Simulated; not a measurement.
**EuN, relaxed from a WC-type start to space group Amm2 (read at 0.02 Å)**

Method: PBE+U (U_eff = 6 eV on Eu 4f), scalar-relativistic; collinear spin; PAW, 420 eV, Γ-centred 6×6×6 mesh, 0.05 eV Gaussian smearing; PAW files: the program's generated set soft_2.

```
Eu N
1.0
     3.43557    0.00000    0.00000
    -1.71778    3.00633    0.00000
     0.00000    0.00000    3.12939
Eu N
1 1
Cartesian
  0.0000 -0.0279 0.0000
  1.7178 1.0300 1.5647
```

The start was a prototype's sites filled with these elements. The Crystallography Open Database lists the compound in space group Fm-3m (rock salt), so this is a trial structure.

Starting moments: Eu 6.7 μB on each such atom, all parallel.

Two runs on this cell, alike but for how the open shells were started and searched, both converged. The ends of their outputs, energies left out:

Run A:

```
Magnetization: 6.0201 μB (14.0101 up, 7.9899 down)
Absolute magnetization: 6.6102 μB (∫|ρ↑−ρ↓|, with the PAW one-centre terms)
Per-site moments (μB) at R_I (Å): [(6.10979, 1.03082), (-0.28812, 1.03082)]
Entropy (-TS):   -0.001685 eV (-0.843 meV/atom)
Fermi energy:    13.555242 eV
--- Stress (GPa, compression-positive) ---
        0.472235       0.000000       0.000000
        0.000000       0.455411       0.000000
        0.000000       0.000000       0.305327
  P = ⅓ Tr σ = 0.4110 GPa (4.110 kbar)
--- Löwdin populations: 2 sites ---
  site symbol       q [e]    m [muB]
     0     Eu     16.4481     6.3386
     1      N      5.5051    -0.3387
--- Occupation matrices: 1 shell (run DFT+U table (all-electron-ortho-atomic); ε = 6.43e-4) ---
  Eu0 f_4F up     Tr n = 6.2326  λ = 0.259 0.994 0.996 0.996 0.996 0.996 0.996  [xyz 1.00 A2(1.00) | z3 0.97 B1(1.00) | 5× xz2 0.20 A1(0.40)]
  Eu0 f_4F dn     Tr n = 0.0458  λ = 0.003 0.004 0.005 0.006 0.007 0.010 0.011  [y(3x2-y2) 1.00 A1(1.00) | x(x2-3y2) 1.00 B2(1.00) | z3 0.99 B1(1.00) | xz2 1.00 B2(1.00) | yz2 1.00 A1(1.00) | z(x2-y2) 0.99 B1(1.00) | xyz 1.00 A2(1.00)]
```

Run B:

```
Magnetization: 6.0074 μB (14.0037 up, 7.9963 down)
Absolute magnetization: 7.5281 μB (∫|ρ↑−ρ↓|, with the PAW one-centre terms)
Per-site moments (μB) at R_I (Å): [(6.50113, 1.03082), (-0.73275, 1.03082)]
Entropy (-TS):   -0.002961 eV (-1.481 meV/atom)
Fermi energy:    13.038323 eV
--- Stress (GPa, compression-positive) ---
        6.107162       0.000000       0.000000
        0.000000       6.472575       0.000000
        0.000000       0.000000       8.877824
  P = ⅓ Tr σ = 7.1525 GPa (71.525 kbar)
--- Löwdin populations: 2 sites ---
  site symbol       q [e]    m [muB]
     0     Eu     16.6131     6.8686
     1      N      5.3655    -0.8628
--- Occupation matrices: 1 shell (run DFT+U table (all-electron-ortho-atomic); ε = 1.53e-3) ---
  Eu0 f_4F up     Tr n = 6.7393  λ = 0.911 0.946 0.966 0.971 0.975 0.980 0.991  [xyz 1.00 A2(1.00) | z(x2-y2) 0.99 B1(1.00) | yz2 1.00 A1(1.00) | xz2 0.70 B2(1.00) | x(x2-3y2) 0.70 B2(1.00) | z3 0.99 B1(1.00) | y(3x2-y2) 1.00 A1(1.00)]
  Eu0 f_4F dn     Tr n = 0.0316  λ = 0.003 0.003 0.004 0.004 0.005 0.007 0.007  [5× xz2 0.20 A1(0.40) | 2× xyz 0.50 B1(0.50)]
```

Question: Which run ended in a state above the other, and by how much?

Answer: Run B, by 33 meV/atom. 

Question: How was each started, and what does that suggest?

Answer: The higher one: from atoms, symmetry kept, no search for lower states. The lower one: carried from the relaxation. That state was reached by 3 of 4 converged starts: carried from the relaxation; from atoms, default search; from atoms, wider search. Convergence alone doesn't show that the lowest state was found, so several starts are run and the lowest energy is kept.

λ are the eigenvalues of the shell's occupation matrix; the brackets give the leading real orbital and the representation of each set, with weights.

Spin–orbit coupling, which matters for such heavy elements, is left out. Site moments are of spin, integrated over atomic spheres. For an f⁶ shell, the formal count of Eu here, Hund's rules give L = S = 3 and J = 0, a non-magnetic ion. Spin-polarised DFT, with or without U, favours a large spin moment instead, a known failure, so moments and magnetic energies here aren't predictions. The k-mesh is coarse, so small energy differences aren't converged.

The cell was relaxed in the lower state; the higher one stands under stress here and would win part of the difference back by relaxing.

Run times: 5 of the runs behind this (inputs of 2 atoms) took 2.2 to 26 s of wall time each (median 14 s), on 2 threads of AMD EPYC 9R45 (Zen 5). Launch command: `dft run input.yaml --threads 2 --pin off --max-ram 2662MiB --backend cpu --events-out ev --progress --plain --runs-dir out`. The hosts were shared, and the program was a development build.
